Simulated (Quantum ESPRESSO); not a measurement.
```xyz
3
Lattice="3.1592 0.0000 0.0000 -1.5796 2.7359 0.0000 0.0000 0.0000 16.1000" Properties=species:S:1:pos:R:3 pbc="T T T"
S      0.0000     1.8239    -1.5766
S      0.0000     1.8239     1.5766
W      1.5796     0.9120     0.0000
```

The layer was cut from Materials Project entry mp-224 and relaxed with PBE+D3(BJ) in a cell 16.1 Å high, with the Coulomb interaction truncated along z.

### Question
What does norm-conserving PBE (Quantum ESPRESSO, 74 Ry, scalar-relativistic) give for the electronic structure near the Fermi level?

### Answer
The PBE gap is direct, 1.92 eV at K. The valence-band maximum lies 5.67 eV below the vacuum level. Spin-orbit coupling is left out, which matters for elements this heavy: edges can move by tenths of an eV.
